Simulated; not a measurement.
K2MnF6 in space group Fm-3m (No. 225; K on 8c, Mn on 4a, F on 24e) under volume change, plane-wave PAW r²SCAN, cubic cell held fixed and atoms relaxed at each volume.

| V (Å³/atom) | E − E(relaxed) (meV/atom) | P (GPa) | gap on the k-mesh (eV) |
|---|---|---|---|
| 13.527 | 11.0 | 2.93 | 3.64 |
| 13.973 | (withheld) | (withheld) | (withheld) |
| 14.419 | 1.0 | 0.80 | 3.67 |
| 14.865 | 0.0 | -0.01 | 3.68 |
| 15.311 | 0.9 | -0.63 | 3.69 |
| 15.757 | (withheld) | (withheld) | (withheld) |
| 16.203 | 7.4 | -1.61 | 3.71 |

### Question
Some entries are withheld; supply them.

### Answer

- 15.757, E − E(relaxed) (meV/atom): 3.5
- 15.757, P (GPa): -1.19
- 15.757, gap on the k-mesh (eV): 3.70
- 13.973, E − E(relaxed) (meV/atom): 4.5
- 13.973, P (GPa): 1.73
- 13.973, gap on the k-mesh (eV): 3.65

### Question
What does a third-order Birch–Murnaghan fit give for V₀, B₀ and B′?

### Answer
V₀ = 14.86 Å³/atom, B₀ = 23.8 GPa, B′ = 5.6.

### Question
How does the gap respond to pressure near equilibrium?

### Answer
dE_g/d ln V ≈ 0.4 eV, so dE_g/dP = −(dE_g/d ln V)/B₀ ≈ -16 meV/GPa (for the gap sampled on this mesh).

The workflow started from a Materials Project entry (that database holds measured and hypothetical structures alike); the Crystallography Open Database copy checked does not list it. Its standing as an ambient phase is unchecked. The r²SCAN relaxation kept the symmetry of its start; its stability against distortions is not shown here. The final state is ferromagnetic. Two other collinear starts, in doubled cells, fell back to this same state, so no antiferromagnetic order was compared and the ground-state order is open. Other orbital occupations within this spin state were not tried. No Hubbard U is applied.

Potentials: the later of the program's two PAW sets.
